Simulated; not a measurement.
A starting guess for NiBi3:

```
CELL_PARAMETERS angstrom
      4.49643     0.00000     0.00000
      0.00000     4.49643     0.00000
      0.00000     0.00000     4.49643
ATOMIC_POSITIONS crystal
  Bi 0.00000 0.50000 0.50000
  Bi 0.50000 0.50000 0.00000
  Bi 0.50000 0.00000 0.50000
  Ni 0.00000 0.00000 0.00000
```
Starting moments (μB, in the order of the atoms Bi Bi Bi Ni): 0.0 0.0 0.0 2.0.

### Question
What pressure does plane-wave PAW r²SCAN find here?

### Answer
11.8 GPa.

### Question
Cell and atoms are relaxed under the start's symmetry. What changes?

### Answer
The volume grows by 14.4 % and the energy changes by -106 meV/atom; space group Pm-3m. Structure at the end of this first relaxation, on a coarse k-mesh:
```
CELL_PARAMETERS angstrom
      4.70273     0.00000     0.00000
      0.00000     4.70273     0.00000
      0.00000     0.00000     4.70273
ATOMIC_POSITIONS crystal
  Bi 0.00000 0.50000 0.50000
  Bi 0.50000 0.50000 0.00000
  Bi 0.50000 0.00000 0.50000
  Ni 0.00000 0.00000 0.00000
```

A made-up cell: these elements were put on the sites of a structure type; neither database checked (COD, Materials Project) lists this cubic Cu3Au-type structure. The known compound NiBi3 is orthorhombic. The r²SCAN relaxation kept the symmetry of its start; its stability against distortions is not shown here. The workflow began spin-polarised and lost its moments. The cell computed holds one magnetic atom, so no antiferromagnetic order was within reach. Scalar-relativistic: spin–orbit coupling is off unless named, which matters more the heavier the elements.

Potentials: the earlier of the program's two PAW sets. The files were generated under PBE; for other functionals the program regenerates the frozen cores, and for LDA and PBEsol the local potential too.
